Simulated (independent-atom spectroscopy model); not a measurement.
X-ray reflectivity of TiN / InP

Simulated: specular X-ray reflectivity by Parratt recursion with Névot-Croce roughness and Henke factors; no beam divergence or background; θ is the grazing angle of incidence, not 2θ. Photon energy 6930.3 eV; layers from the top.

```
layer  density (g/cm³)  thickness (nm)  roughness of its top (nm)
  TiN             4.65            23.1                       0.55
  InP             4.81       substrate                       0.89
```

```
θ (°)  log₁₀ R
  0.1    -0.02
 0.15    -0.03
  0.2    -0.05
 0.25    -0.07
  0.3    -0.12
 0.35    -0.33
  0.4    -0.95
 0.45    -1.28
  0.5    -1.57
 0.55    -1.84
  0.6    -2.01
 0.65    -2.17
  0.7    -2.37
 0.75    -2.53
  0.8    -2.64
 0.85    -2.77
  0.9    -2.92
 0.95    -3.05
    1    -3.14
 1.05    -3.24
  1.1    -3.37
 1.15    -3.48
  1.2    -3.56
 1.25    -3.65
  1.3    -3.76
 1.35    -3.87
  1.4    -3.95
 1.45    -4.03
  1.5    -4.12
 1.55    -4.23
  1.6    -4.31
 1.65    -4.38
  1.7    -4.47
 1.75    -4.57
  1.8    -4.66
 1.85    -4.73
  1.9    -4.81
 1.95    -4.90
    2    -4.99
 2.05    -5.07
  2.1    -5.15
 2.15    -5.23
  2.2    -5.32
 2.25    -5.40
  2.3    -5.48
 2.35    -5.57
  2.4    -5.65
 2.45    -5.74
  2.5    -5.82
 2.55    -5.90
  2.6    -5.99
 2.65    -6.08
  2.7    -6.16
 2.75    -6.24
  2.8    -6.33
 2.85    -6.42
  2.9    -6.51
 2.95    -6.59
    3    -6.68
 3.05    -6.77
```

The reflectivity stays below one half from 0.35° on. Away from its ends the grid shows no minima deeper than 0.02 in log₁₀ R, and log₁₀ R is -6.8 at 3.05°.
